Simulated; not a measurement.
AgI:
```yaml
crystal:
  lattice:
    - [0.00000, 3.07774, 3.07774]
    - [3.07774, 0.00000, 3.07774]
    - [3.07774, 3.07774, 0.00000]
  atoms:
    - { symbol: Ag, position: [0.00000, 0.00000, 0.00000] }
    - { symbol: I, position: [0.50000, 0.50000, 0.50000] }
```

Relaxed with HSE06. Special points in fractions of this cell's reciprocal vectors: Γ (0.000, 0.000, 0.000); X (0.500, 0.000, 0.500); U (0.625, 0.250, 0.625); K (0.375, 0.375, 0.750); L (0.500, 0.500, 0.500); W (0.500, 0.250, 0.750).

### Question
List the band energies nearest the valence-band maximum at these points for DFT-HSE06 with PAW potentials.

### Answer
In eV from the valence-band maximum; about four levels below and three above (degenerate sets whole), none deeper than 8.9 eV; points with the same levels are listed once.

```
k                                below                above
-  -----------------------------------  -------------------
Γ  -3.80 -3.80 -3.80 -1.20 -1.20 -1.20  2.18 9.34 9.34 9.34
X        -3.53 -3.53 -3.35 -2.34 -2.34      1.86 6.60 10.59
U              -3.56 -3.02 -2.64 -1.32  3.26 7.16 9.23 9.23
L          -3.61 -3.61 -3.08 0.00 0.00       4.43 6.56 6.56
W              -3.45 -2.82 -2.82 -1.96  4.25 7.24 8.13 8.13
```

Space group Fm-3m (rock salt). This is a known high-pressure phase of the composition, computed here at zero pressure and temperature. Symmetry was held in the HSE06 relaxation; its stability against distortions is not shown here. The run is not spin-polarised. The hybrid was solved on a coarse mesh, the path and, where they were found, the r²SCAN edge points; its band edges are the extreme levels among these. Spin–orbit coupling is left out wherever it is not named.

Potentials: the earlier of the program's two PAW sets.
